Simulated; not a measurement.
A starting guess for VBiO$_{4}$:

```xyz
12
Lattice="-2.5735 2.5735 5.8608 2.5735 -2.5735 5.8608 2.5735 2.5735 -5.8608" Properties=species:S:1:pos:R:3 pbc="T T T"
Bi     0.0000     2.5735     2.9304
Bi     0.0000     0.0000     0.0000
V      2.5735     0.0000     2.9304
V      0.0000     0.0000     5.8608
O      3.2812     1.2790     3.8494
O      1.2945     3.2812     0.9190
O      1.8658    -1.2790     3.8494
O      1.2790    -0.7077     6.7798
O      1.8658     1.2945    -0.9190
O      3.8525    -0.7077     2.0114
O      0.7077     1.2790     4.9418
O      1.2945     0.7077     2.0114
```

Spin-polarised; directions of the starting spins, atom by atom: 0 0 ↑ ↑ 0 0 0 0 0 0 0 0.

### Question
What pressure and largest force component does DFT-PBEsol with PAW potentials find here?

### Answer
-3.3 GPa and 0.09 eV/Å.

### Question
Cell and atoms are relaxed under the start's symmetry. What changes?

### Answer
The volume shrinks by 2.8 % and the energy changes by -4 meV/atom; space group I4_1/a. Structure at the end of this first relaxation, on a coarse k-mesh:
```xyz
12
Lattice="-2.5535 2.5535 5.7891 2.5535 -2.5535 5.7891 2.5535 2.5535 -5.7891" Properties=species:S:1:pos:R:3 pbc="T T T"
Bi     0.0000     2.5535     2.8946
Bi     0.0000     0.0000     0.0000
V      2.5535     0.0000     2.8946
V      0.0000     0.0000     5.7891
O      3.2668     1.2744     3.8110
O      1.2791     3.2668     0.9165
O      1.8402    -1.2744     3.8110
O      1.2744    -0.7133     6.7056
O      1.8402     1.2791    -0.9165
O      3.8279    -0.7133     1.9781
O      0.7133     1.2744     4.8726
O      1.2791     0.7133     1.9781
```

Symmetry was held in the PBEsol (later HSE06) relaxation. The workflow began spin-polarised and lost its moments. Spin–orbit coupling is left out wherever it is not named.

Potentials: the later of the program's two PAW sets.
